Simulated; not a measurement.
input.yaml

```yaml
crystal:
  lattice:
    - [0.0, 4.0635415812, 4.0635415812]
    - [4.0635415812, 0.0, 4.0635415812]
    - [4.0635415812, 4.0635415812, 0.0]
  atoms:
    - { symbol: Ba, position: [0.25, 0.25, 0.25] }
    - { symbol: Ba, position: [0.75, 0.75, 0.75] }
    - { symbol: Fe, position: [0.5, 0.5, 0.5], spin: 3.91 }
    - { symbol: Mo, position: [0.0, 0.0, 0.0], spin: -0.18 }
    - { symbol: O, position: [0.758868745, 0.241131255, 0.241131255] }
    - { symbol: O, position: [0.241131255, 0.758868745, 0.241131255] }
    - { symbol: O, position: [0.241131255, 0.758868745, 0.758868745] }
    - { symbol: O, position: [0.758868745, 0.241131255, 0.758868745] }
    - { symbol: O, position: [0.241131255, 0.241131255, 0.758868745] }
    - { symbol: O, position: [0.758868745, 0.758868745, 0.241131255] }
basis:
  ecutwfc: 420
kpoints:
  mp_grid: { grid: [8, 8, 8] }
  band_path:
    path:
      - [[0.0, 0.0, 0.0], [0.5, 0.0, 0.5], [0.625, 0.25, 0.625]]
      - [[0.375, 0.375, 0.75], [0.0, 0.0, 0.0], [0.5, 0.5, 0.5], [0.5, 0.25, 0.75], [0.5, 0.0, 0.5]]
    npoints: 14
hamiltonian:
  xc: pbe
scf:
  occupations: { method: gaussian, width: 0.1 }
  n_extra_bands: 25
output:
  forces: true
  stress: true
  eigenvalues: true
  populations: true
  dos: { projected: true, de: 0.02, nscf_kmesh: { grid: [12, 12, 12] } }
  bader: true
  write_density: true
  write_potential: true
  elf: true
  volumetric_format: npy
magnetization:
  spin_polarized: true
checkpoint:
  read: start.run
  write: ck
  compress: false
  write_wavefunctions: false
  write_every: 100000
```

Run as
```bash
dft run input.yaml --threads 2 --pin off --max-ram 5120MiB --backend cpu --events-out ev --progress --plain --runs-dir out
```

The calculation used DFT PBE, scalar-relativistic, plane waves, PAW.

Abridged output (final results; tables in files aren't shown):

```
SCF 1 converged in 3 iterations: F = -24748.262942 eV  dr2 = 4.67e-12
SCF converged after 3 iterations
Magnetization: 4.0000 μB (45.0000 up, 41.0000 down)
Absolute magnetization: 4.6608 μB (∫|ρ↑−ρ↓|, with the PAW one-centre terms)
Spin contamination: 0.2775 ħ² per cell (⟨S²⟩ above its minimum at these occupations)
Per-site moments (μB) at R_I (Å): [(-0.00424910, 1.18563294), (-0.00424910, 1.18563294), (3.55102843, 0.86783722), (-0.16108132, 0.80837367), (0.08107391, 0.80837367), (0.08107391, 0.80837367), (0.08107391, 0.80837367), (0.08107391, 0.80837367), (0.08107391, 0.80837367), (0.08107391, 0.80837367)]
Free energy (F): -24748.262942 eV
Harris-Foulkes:  -24748.262942 eV  (|F-HF|=7.28e-12)
Internal energy: -24748.257615 eV  (E = F + TS)
E sigma→0 (E₀):  -24748.260278 eV
Entropy (-TS):   -0.005327 eV (-0.533 meV/atom)
Fermi energy:    12.222918 eV
--- Per-component energies (eV) ---
  E_band       = -440.294430
  E_kinetic    = 2165.979794
  E_local      = -6673.638045  (includes V_loc(G=0)·N_el)
  E_nonlocal   = 768.983958
  E_hartree    = 2621.438103
  E_xc         = -1080.222936
  E_vxc        = -1216.909499  (∫ρ·V_xc dr)
  E_paw        = -15967.437484  (= ΣΔE_a)
  E_vpaw       = -727.602018  (= ΣTr[D̂ρ^β])
  E_aug_tail   = 0.015101  (compensation charges beyond the density's cutoff)
  E_ewald      = -6583.376106
  E_smearing   = -0.005327  (= −TS)
--- Forces (eV/Å), atoms counted from 1 ---
  atom   1  Ba     0.00000000     0.00000000     0.00000000
  atom   2  Ba     0.00000000     0.00000000     0.00000000
  atom   3  Fe     0.00000000     0.00000000     0.00000000
  atom   4  Mo     0.00000000     0.00000000     0.00000000
  atom   5  O     -0.00001378     0.00000000     0.00000000
  atom   6  O      0.00000000    -0.00001378     0.00000000
  atom   7  O      0.00001378     0.00000000     0.00000000
  atom   8  O      0.00000000     0.00001378     0.00000000
  atom   9  O      0.00000000     0.00000000    -0.00001378
  atom  10  O      0.00000000     0.00000000     0.00001378
--- Stress (GPa, compression-positive) ---
        0.006283       0.000000       0.000000
        0.000000       0.006283       0.000000
        0.000000       0.000000       0.006283
  P = ⅓ Tr σ = 0.0063 GPa (0.063 kbar)
--- Band table (eV; the first three rows and the last of 58) ---
  k-point 0 ↑: bands = ["-78.0114", "-50.9214", "-44.0325", "-44.0325", "-44.0325", "-25.0113", "-25.0113", "-25.0113", "-14.5903", "-14.3763", "-6.8105", "-6.2321", "-6.2321", "-5.8296", "-5.8296", "-5.8296", "-0.3974", "-0.3974", "-0.3974", "0.2380", "0.2380", "0.2380", "5.1955", "5.3966", "5.3966", "7.0334", "7.0334", "7.0334", "7.6964", "7.6964", "7.6964", "8.7796", "8.7796", "8.7796", "9.0129", "9.0129", "9.0129", "9.7986", "9.7986", "9.7986", "9.9602", "9.9602", "10.0868", "10.0868", "10.0868", "13.1411", "13.1411", "13.1411", "15.3215", "15.3215", "16.7392", "16.7649", "16.7649", "16.7649", "18.0636", "18.0636", "18.6019", "18.6019", "18.6019", "20.2741", "20.2741", "20.4906", "20.802 ...
  k-point 1 ↑: bands = ["-78.0114", "-50.9214", "-44.0325", "-44.0325", "-44.0325", "-25.0113", "-25.0112", "-25.0112", "-14.5798", "-14.3827", "-6.8091", "-6.2475", "-6.2475", "-5.8948", "-5.8214", "-5.8214", "-0.3512", "-0.3512", "-0.2793", "0.2389", "0.2389", "0.2970", "5.2976", "5.4436", "5.4436", "6.9179", "7.0267", "7.0267", "7.5338", "7.5774", "7.5774", "8.4423", "8.4423", "8.7100", "9.0471", "9.2235", "9.2235", "9.5174", "9.5174", "9.6720", "9.9937", "9.9937", "10.0444", "10.3967", "10.3967", "13.1265", "13.1474", "13.1474", "15.5221", "15.5221", "16.8907", "16.8907", "16.9231", "17.0149", "18.0147", "18.0147", "18.6521", "18.6717", "18.6717", "19.9464", "19.9464", "20.5118", "20.735 ...
  k-point 2 ↑: bands = ["-78.0114", "-50.9214", "-44.0325", "-44.0325", "-44.0325", "-25.0116", "-25.0113", "-25.0113", "-14.5510", "-14.4012", "-6.7977", "-6.2823", "-6.2823", "-6.0551", "-5.8042", "-5.8042", "-0.2278", "-0.2278", "0.0193", "0.2309", "0.2309", "0.4400", "5.5715", "5.5765", "5.5765", "6.6645", "7.0105", "7.0105", "7.1310", "7.2774", "7.2774", "7.9999", "7.9999", "8.3821", "9.1439", "9.1736", "9.1736", "9.5179", "9.5816", "9.5816", "9.7811", "9.7811", "9.9280", "10.9062", "10.9062", "13.0880", "13.1467", "13.1467", "16.0589", "16.0589", "17.0973", "17.0973", "17.3916", "17.5094", "17.9838", "17.9838", "18.8544", "18.8544", "18.9154", "19.3871", "19.3871", "20.5702", "20.6349" ...
  k-point 28 ↓: bands = ["-73.6461", "-51.1100", "-39.7698", "-39.7698", "-39.7698", "-25.2160", "-25.2160", "-25.2158", "-14.4667", "-14.4667", "-6.6761", "-6.5538", "-6.1236", "-5.7512", "-5.7420", "-5.7420", "0.2695", "0.2695", "0.3411", "0.3695", "0.4432", "0.4792", "5.1444", "5.9688", "6.3336", "6.3336", "6.5964", "6.8817", "7.5414", "7.6787", "7.6787", "8.6337", "8.7549", "8.7549", "8.8897", "8.8897", "9.0699", "9.1106", "9.7691", "9.7691", "12.3436", "12.3436", "12.8174", "13.1670", "13.1670", "13.3431", "13.7120", "13.8272", "16.5466", "17.5462", "17.6909", "17.6909", "18.4623", "18.6633", "18.6633", "18.8101", "18.8374", "19.1993", "19.6194", "19.6194", "20.1330", "20.1904", "20.828 ...
--- Löwdin populations: 10 sites ---
  site symbol q [e]    m [muB]
     0     Ba      8.2322    -0.0045
     1     Ba      8.2322    -0.0045
     2     Fe     14.7202     3.6683
     3     Mo     12.6138    -0.2854
     4      O      6.8989     0.1060
     5      O      6.8989     0.1060
     6      O      6.8989     0.1060
     7      O      6.8989     0.1060
     8      O      6.8989     0.1060
     9      O      6.8989     0.1060
  spilling = 0.009399 (of n_electrons = 86.000000)
--- Bader charges: 10 sites ---
  site symbol charge [e]  shift [e]    m [muB]
     0     Ba      1.5588     0.0000    -0.0105
     1     Ba      1.5588     0.0000    -0.0105
     2     Fe      1.5429     0.0015     3.7604
     3     Mo      2.5481     0.0041    -0.2476
     4      O     -1.2014     0.0004     0.0847
     5      O     -1.2014     0.0004     0.0847
     6      O     -1.2014     0.0004     0.0847
     7      O     -1.2014     0.0004     0.0847
     8      O     -1.2014     0.0004     0.0847
     9      O     -1.2014     0.0004     0.0847
  estimated error of the sums over rays = 4.7e-4 e
```

The calculation finished and met its thresholds.

Time: 64 s on 2 threads of Intel(R) Xeon(R) 6975P-C (Granite Rapids) (shared host), peak memory 0.97 GiB.

The run starts from the saved density of an earlier one, so iterations and time are fewer than from atoms.

Spin-orbit coupling is left out, which matters for the bands of heavy elements. 